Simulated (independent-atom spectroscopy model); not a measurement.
# HoNi₂: ion backscattering

Material: HoNi₂, density 10.338 g/cm³ (from a cell in the Crystallography Open Database). Simulated ion backscattering from a thin film (Rutherford cross sections with L'Ecuyer screening, mean atomic weights, no energy loss or resonances); ideal resolution, and atoms about as light as the ion give no peak.

Input settings:

```yaml
task: "rbs"
elements: ["Ho", "Ni"]
counts: [1, 2]
density: 10.338   # g/cm^3
ion: "He"
ion_energy: 2.0   # MeV
scattering_angle: 170   # deg
```

Conditions: 2 MeV ⁴He ions, scattering angle 170°.

| energy (keV) | assignment | relative intensity | kinematic factor | cross section (b/sr) |
| --- | --- | --- | --- | --- |
| 1525 | Ni | 35.0 | 0.7625 | 1.02 |
| 1816 | Ho | 100.0 | 0.9081 | 5.82 |
